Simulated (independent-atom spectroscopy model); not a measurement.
## Y₃MnB₇: electron backscattering and penetration

Material: Y₃MnB₇, density 5.219 g/cm³ (from a DFT-relaxed cell). Monte Carlo simulation with 6000 electron tracks, free-atom Dirac elastic cross sections and the Joy-Luo stopping power; no straggling, secondaries or channelling.

Beam tilt 60° from the normal.

| beam (keV) | backscatter coefficient | mean exit energy / beam energy | depth holding 99 % of tracks (nm) | median deposition depth (nm) | radius holding 90 % of exits (nm) |
| --- | --- | --- | --- | --- | --- |
| 5 | 0.48 | 0.75 | 160 | 40 | 110 |
| 15 | 0.50 | 0.77 | 990 | 250 | 620 |
| 20 | 0.49 | 0.77 | 1600 | 420 | 1000 |

Run: 0.76 s of CPU time on 1 thread of Intel(R) Xeon(R) Processor @ 2.60GHz (shared host), peak memory 0.87 GiB.
